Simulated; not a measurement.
Input for the program (plane-wave DFT, PAW):

```yaml
crystal:
  lattice:
    - [6.479825, 0.0, 0.0]
    - [0.0, 6.479825, 0.0]
    - [0.0, 0.0, 6.479825]
  atoms:
    - { symbol: Cd, position: [0.5, 0.0, 0.5] }
    - { symbol: Cd, position: [0.5, 0.5, 0.0] }
    - { symbol: Cd, position: [0.0, 0.5, 0.0] }
    - { symbol: Cd, position: [0.0, 0.0, 0.5] }
    - { symbol: Cd, position: [0.5, 0.0, 0.0] }
    - { symbol: Cd, position: [0.0, 0.5, 0.5] }
    - { symbol: As, position: [0.25, 0.75, 0.75] }
    - { symbol: As, position: [0.75, 0.75, 0.25] }
    - { symbol: As, position: [0.75, 0.25, 0.75] }
    - { symbol: As, position: [0.25, 0.25, 0.25] }
basis:
  ecutwfc: 420
kpoints:
  mp_grid: { grid: [4, 4, 4] }
hamiltonian:
  xc: pbe
scf:
  occupations: { method: gaussian, width: 0.1 }
output:
  forces: true
  stress: true
  eigenvalues: true
```

Command:
```bash
dft run input.yaml --threads 2 --pin off --max-ram 5120MiB --backend cpu --events-out ev --progress --plain --runs-dir out
```

The calculation used an electronic-structure code, DFT PBE, scalar-relativistic, plane waves, PAW.

From the run's log, abridged (final results; tables in files aren't shown):

```
SCF 1 converged in 6 iterations: F = -68950.691795 eV  dr2 = 1.07e-8
SCF converged after 6 iterations
Free energy (F): -68950.691795 eV
Harris-Foulkes:  -68950.691795 eV  (|F-HF|=1.42e-8)
Internal energy: -68950.679584 eV  (E = F + TS)
E sigma→0 (E₀):  -68950.685689 eV
Entropy (-TS):   -0.012211 eV (-1.221 meV/atom)
Fermi energy:    9.067486 eV
--- Per-component energies (eV) ---
  E_band       = -3968.959529
  E_kinetic    = 3436.125338
  E_local      = -30180.185810  (includes V_loc(G=0)·N_el)
  E_nonlocal   = -2484.509233
  E_hartree    = 14606.564303
  E_xc         = -1374.241705
  E_vxc        = -1642.615755  (∫ρ·V_xc dr)
  E_paw        = -31838.733239  (= ΣΔE_a)
  E_vpaw       = -2310.886863  (= ΣTr[D̂ρ^β])
  E_aug_tail   = 0.000106  (compensation charges beyond the density's cutoff)
  E_ewald      = -21115.699344
  E_smearing   = -0.012211  (= −TS)
--- Forces (eV/Å), atoms counted from 1 ---
  atom   1  Cd     0.00000000     0.00000000     0.00000000
  atom   2  Cd     0.00000000     0.00000000     0.00000000
  atom   3  Cd     0.00000000     0.00000000     0.00000000
  atom   4  Cd     0.00000000     0.00000000     0.00000000
  atom   5  Cd     0.00000000     0.00000000     0.00000000
  atom   6  Cd     0.00000000     0.00000000     0.00000000
  atom   7  As     0.00000000     0.00000000     0.00000000
  atom   8  As     0.00000000     0.00000000     0.00000000
  atom   9  As     0.00000000     0.00000000     0.00000000
  atom  10  As     0.00000000     0.00000000     0.00000000
--- Stress (GPa, compression-positive) ---
       -0.362964       0.000000       0.000000
        0.000000      -0.362964       0.000000
        0.000000       0.000000      -0.362964
  P = ⅓ Tr σ = -0.3630 GPa (-3.630 kbar)
--- Band table (eV; the first three rows and the last of 10) ---
  k-point 0: bands = ["-93.6727", "-93.6725", "-93.6725", "-93.6719", "-93.6719", "-93.6717", "-54.7574", "-54.7574", "-54.7574", "-54.7573", "-54.7573", "-54.7573", "-54.7457", "-54.7457", "-54.7457", "-54.7457", "-54.7457", "-54.7457", "-54.6968", "-54.6968", "-54.6968", "-54.6968", "-54.6968", "-54.6968", "-26.1323", "-26.1323", "-26.1321", "-26.1321", "-26.1321", "-26.1319", "-26.1319", "-26.1319", "-26.0497", "-26.0497", "-26.0496", "-26.0496", "-26.0496", "-26.0495", "-26.0495", "-26.0495", "-26.0234", "-26.0231", "-26.0231", "-26.0231", "-2.2263", "-1.7553", "-1.7553", "-1.7553", "-0.0921", "-0.0554", "-0.0554", "-0.0117", "-0.0117", "-0.0117", "0.0458", "0.0458", "0.3121", "0.3582",  ...
  k-point 1: bands = ["-93.6727", "-93.6725", "-93.6724", "-93.6720", "-93.6719", "-93.6717", "-54.7573", "-54.7573", "-54.7573", "-54.7573", "-54.7556", "-54.7556", "-54.7474", "-54.7474", "-54.7457", "-54.7457", "-54.7457", "-54.7457", "-54.6968", "-54.6968", "-54.6968", "-54.6968", "-54.6968", "-54.6968", "-26.1323", "-26.1322", "-26.1321", "-26.1320", "-26.1320", "-26.1320", "-26.1319", "-26.1319", "-26.0497", "-26.0496", "-26.0496", "-26.0496", "-26.0496", "-26.0495", "-26.0495", "-26.0495", "-26.0234", "-26.0232", "-26.0231", "-26.0231", "-2.1460", "-1.8100", "-1.7508", "-1.7508", "-0.0708", "-0.0557", "-0.0287", "0.0383", "0.0383", "0.0384", "0.0722", "0.1393", "0.2898", "0.2898", "0. ...
  k-point 2: bands = ["-93.6726", "-93.6726", "-93.6722", "-93.6722", "-93.6718", "-93.6718", "-54.7573", "-54.7573", "-54.7573", "-54.7573", "-54.7515", "-54.7515", "-54.7515", "-54.7515", "-54.7457", "-54.7457", "-54.7457", "-54.7457", "-54.6968", "-54.6968", "-54.6968", "-54.6968", "-54.6968", "-54.6968", "-26.1322", "-26.1322", "-26.1321", "-26.1321", "-26.1320", "-26.1320", "-26.1319", "-26.1319", "-26.0496", "-26.0496", "-26.0496", "-26.0496", "-26.0496", "-26.0496", "-26.0495", "-26.0495", "-26.0233", "-26.0233", "-26.0231", "-26.0231", "-1.9651", "-1.9651", "-1.7462", "-1.7462", "-0.0584", "-0.0584", "0.0112", "0.0112", "0.1311", "0.1311", "0.1917", "0.1917", "0.3301", "0.3301", "0.3 ...
  k-point 9: bands = ["-93.6722", "-93.6722", "-93.6722", "-93.6722", "-93.6722", "-93.6722", "-54.7516", "-54.7516", "-54.7516", "-54.7515", "-54.7515", "-54.7515", "-54.7515", "-54.7515", "-54.7515", "-54.7515", "-54.7515", "-54.7515", "-54.6969", "-54.6968", "-54.6968", "-54.6968", "-54.6968", "-54.6968", "-26.1321", "-26.1321", "-26.1321", "-26.1321", "-26.1321", "-26.1321", "-26.1320", "-26.1320", "-26.0496", "-26.0496", "-26.0496", "-26.0496", "-26.0496", "-26.0495", "-26.0495", "-26.0495", "-26.0232", "-26.0232", "-26.0232", "-26.0232", "-1.8343", "-1.8343", "-1.8343", "-1.8105", "0.1685", "0.1685", "0.1685", "0.1901", "0.1901", "0.3209", "0.3209", "0.3209", "0.3521", "0.3557", "0.355 ...
```

The calculation finished and met its thresholds.

Time: 7.2 s on 2 threads of Arm Neoverse V1, with other jobs on the host, peak memory 0.72 GiB.

The k mesh is coarse.